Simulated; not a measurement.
PbI2 (CdI2 type)

```xyz
3
Lattice="4.5599 0.0000 0.0000 -2.2800 3.9490 0.0000 0.0000 0.0000 7.0539" Properties=species:S:1:pos:R:3 pbc="T T T"
Pb     0.0000     0.0000     0.0000
I      0.0000     2.6327     1.8814
I      2.2800     1.3163     5.1725
```

Equation-of-state scan: isotropic scaling of the cell above, V₀ being its volume. The atoms relax within the cell's symmetry.

Computed with r2SCAN+rVV10 (plane waves to 500 eV, PAW, scalar-relativistic). k mesh 8×8×5 (Γ-centred), Fermi-Dirac smearing 0.05 eV. The energy includes the smearing's −TS. With the shape held, the modulus is that of even scaling; a crystal free to change shape is softer. PbI2 was relaxed with its symmetry unable to fall. Spin-orbit coupling is left out, though I and Pb are heavy. The zero of ΔE is the relaxed starting cell.

```
V (Å³/atom)  ΔE (meV/atom)
-----------  -------------
35.566                78.5
37.259                39.1
38.953                15.5
40.647                 3.5
42.340                 0.0
44.034                 2.7
45.727                 9.9
47.421                20.1
49.115                32.6
```

What is the fitted pressure derivative B₀′?

7.1.

What bulk modulus at fixed cell shape B₀ follows from a third-order Birch-Murnaghan fit?

14.5 GPa. Check by three points about V = 42.340 Å³/atom, step 1.694: d²E/dV² ≈ (3.5 − 2·0.0 + 2.7) meV / 1.694² = 0.00216 eV/Å⁶, and V·d²E/dV² × 160.2 = 14.7 GPa.

(A scan under strain: stresses follow from slopes of the energy per volume, elastic moduli from its curvatures.)
